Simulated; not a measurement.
# Calculated 17O NMR of the central transition for Nb2O5

Cell: a COD entry whose atoms were relaxed with PBE, the cell held.

```cif
data_Nb2O5
_symmetry_space_group_name_H-M 'C2/c'
_symmetry_Int_Tables_number 15
_cell_length_a 12.7300
_cell_length_b 4.8800
_cell_length_c 5.5600
_cell_angle_alpha 90.000
_cell_angle_beta 105.050
_cell_angle_gamma 90.000
loop_
_atom_site_label
_atom_site_type_symbol
_atom_site_symmetry_multiplicity
_atom_site_Wyckoff_symbol
_atom_site_fract_x
_atom_site_fract_y
_atom_site_fract_z
Nb Nb 8 f 0.6396 0.2586 0.2479
O5 O 8 f 0.3922 0.9437 0.0334
O9 O 8 f 0.7943 0.0723 0.3718
O13 O 4 e 0.5000 0.4029 0.2500
```

One atom of each set is listed; the run and its k-mesh use a cell of 14 atoms with edges of 6.82, 6.82, 5.56 Å.

Level of theory: DFT, LDA, plane waves and PAW, scalar-relativistic, 420 eV cutoff, Γ-centred 5×5×5 k-points, Fermi–Dirac smearing 0.02 eV.

17O has I = 5/2 and Q = -25.58 mb (Pyykkö 2018); at 35.2 T its Larmor frequency is ν₀ = 203.3 MHz. Only the quadrupole interaction is simulated: positions count from each site's isotropic chemical shift, and J coupling is left out, as are shift anisotropy and dipolar coupling, which fast spinning averages.

Problem. What does the 17O spectrum (fast magic-angle spinning) show for each site?

Solution. 

```tsv
site	first shell	C_Q (MHz)	η	P_Q (MHz)	δ_QIS (ppm)	breadth (kHz)
O5	2 Nb at 1.80–2.06 Å, angle 152°	-0.720	0.46	0.746	-0.0808	0.0381
O9	3 Nb at 1.95–2.22 Å	1.93	0.23	1.95	-0.552	0.255
O13	2 Nb at 1.91 Å, angle 137°	1.22	0.72	1.33	-0.256	0.119
```

δ_QIS = −(ν_Q²/30ν₀²)[I(I+1) − 3/4](1 + η²/3) × 10⁶ ppm with ν_Q = 3|C_Q|/[2I(2I−1)]; it falls as 1/B₀² in ppm, and the breadth as 1/B₀ in kHz.

At this cell the LDA pressure is -6 GPa, so with LDA the cell would shrink if it were relaxed. The largest force is 0.4 eV/Å, so the atoms aren't at the calculated equilibrium and relaxing them would move these values. Without spin–orbit coupling (the program notes it for Nb) the gradients can shift by some per cent, and by up to a factor of two, as the program warns.

The run behind this (14 atoms in its input) took 7.8 s (wall time) on 4 threads of Intel Xeon Platinum 8488C (Sapphire Rapids), with a peak memory of 0.87 GiB. Launch command: `dft run input.yaml --threads 4 --pin off --max-ram 8192MiB --backend cpu --events-out ev --progress --plain --runs-dir out`. The host was shared with other jobs. The program was a development build.
